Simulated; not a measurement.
Given:

Co₂C:
```
CELL_PARAMETERS angstrom
      2.74207     0.00000     0.00000
     -1.37104     2.37470     0.00000
      0.00000     0.00000     4.12763
ATOMIC_POSITIONS crystal
  C  0.00000 0.00000 0.00000
  Co 0.33333 0.66667 0.24329
  Co 0.66667 0.33333 0.75671
```

This is the PBEsol-relaxed structure.

Question: All from plane-wave PAW PBEsol, unless another level is named. Estimate the electronic character.

Answer: metallic (no gap).

Question: What about the density of states at the Fermi level?

Answer: 0.92 states/eV per atom (mean over ±0.08 eV).

Question: Give the formation energy from the elements (no fitted shifts).

Answer: 0.21 eV/atom.

Space group P-3m1. The cell is a constructed one: a structure type filled with these elements; neither database checked (COD, Materials Project) lists it. COD files the formula under space group No. 58. Whether it is the stable phase at ambient conditions was not checked. Symmetry was held in the PBEsol relaxation; its stability against distortions is not shown here. The workflow began spin-polarised and lost its moments. The references are the lowest solids computed at this level, not always the standard phases.

Potentials: the earlier of the program's two PAW sets. The files were generated under PBE; for other functionals the program regenerates the frozen cores, and for LDA and PBEsol the local potential too.
